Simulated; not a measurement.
# Th (hcp)

The computed numbers are results of r²SCAN, scalar-relativistic (no spin polarisation) in a plane-wave PAW code at 500 eV, Γ-centred 14×14×8 mesh, 0.05 eV Gaussian smearing; PAW files: the program's generated set soft_2.

```
Th
1.0
     3.55918    0.00000    0.00000
    -1.77959    3.08234    0.00000
     0.00000    0.00000    5.96147
Th
2
Direct
  0.33333 0.66667 0.75000
  0.66667 0.33333 0.25000
```

At room temperature and ambient pressure Th is fcc.

Problem. Which orbitals carry the states at the Fermi level, and how many states are there?

Solution. Within 0.1 eV of it: Th 6d 63 %, Th 5f 30 % (shares among the projected shells; no valence p shell of Th is among them). The density of states at the Fermi level is about 2.9 states/eV per cell, averaged over 0.3 eV.

Density of states (tetrahedra, averaged over 0.5 eV; states/eV per cell of 2 atoms; energy in eV from the Fermi level; projections on Löwdin-orthogonalised atomic orbitals, summed over sites):

```csv
E,total,Th 5f,Th 6d,Th 7s,Th 6p,Th 6s
-5.10,0.0,0.0,0.0,0.0,0.0,0.0
-4.60,0.1,0.0,0.0,0.1,0.0,0.0
-4.10,0.1,0.0,0.0,0.1,0.0,0.0
-3.60,0.2,0.0,0.0,0.2,0.0,0.0
-3.10,0.9,0.0,0.5,0.3,0.0,0.0
-2.60,2.6,0.1,1.8,0.5,0.1,0.1
-2.10,2.7,0.2,2.1,0.4,0.1,0.1
-1.60,1.7,0.1,1.3,0.2,0.1,0.0
-1.10,3.1,0.4,2.4,0.2,0.1,0.0
-0.60,3.2,0.6,2.3,0.2,0.1,0.0
-0.10,2.3,0.7,1.5,0.1,0.1,0.0
0.40,3.2,1.2,1.7,0.2,0.1,0.0
0.90,3.0,1.4,1.3,0.2,0.1,0.0
1.40,5.3,2.7,2.3,0.1,0.1,0.0
1.90,9.1,6.6,2.1,0.1,0.1,0.0
2.40,13.1,11.3,1.4,0.1,0.1,0.0
2.90,8.7,7.8,0.7,0.0,0.0,0.0
3.40,14.6,13.3,1.2,0.1,0.0,0.0
```

Spin–orbit coupling, which matters for such heavy elements, is left out.

Cost: the r2SCAN single point behind this (2 atoms in its input) took 49 s (wall time) on 2 threads (processor not recorded). The program was a development build.
